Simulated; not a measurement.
Input:

ZnSnO3:
```cif
data_O18Sn6Zn6
_chemical_formula_sum 'Zn6 Sn6 O18'
_space_group_name_H-M_alt 'R3c :H'
_space_group_IT_number 161
_space_group_name_Hall 'R 3 -2"c'
_cell_length_a 5.26471
_cell_length_b 5.26471
_cell_length_c 14.02895
_cell_angle_alpha 90.000
_cell_angle_beta 90.000
_cell_angle_gamma 120.000
loop_
_atom_site_label
_atom_site_type_symbol
_atom_site_symmetry_multiplicity
_atom_site_Wyckoff_symbol
_atom_site_fract_x
_atom_site_fract_y
_atom_site_fract_z
_atom_site_occupancy
Zn1 Zn 6 a 0.00000 0.00000 0.28353 1
Sn1 Sn 6 a 0.00000 0.00000 0.00113 1
O1 O 18 b 0.37031 0.02254 0.23798 1
```
(The calculation used a cell of 10 atoms; values per cell refer to that cell.)

This is the HSE06-relaxed structure.

### Question
All from HSE06 in a plane-wave PAW code, unless another level is named. Predict the gap with spin–orbit coupling.

### Answer
3.19 eV (at the special points and the edges found without it).

### Question
Next, the valence-band maximum?

### Answer
at Γ.

The HSE06 relaxation kept the symmetry of its start. The hybrid was solved on a coarse mesh, the path and, where they were found, the r²SCAN edge points; its band edges are the extreme levels among these. Spin–orbit coupling is left out wherever it is not named.

Potentials: the later of the program's two PAW sets.
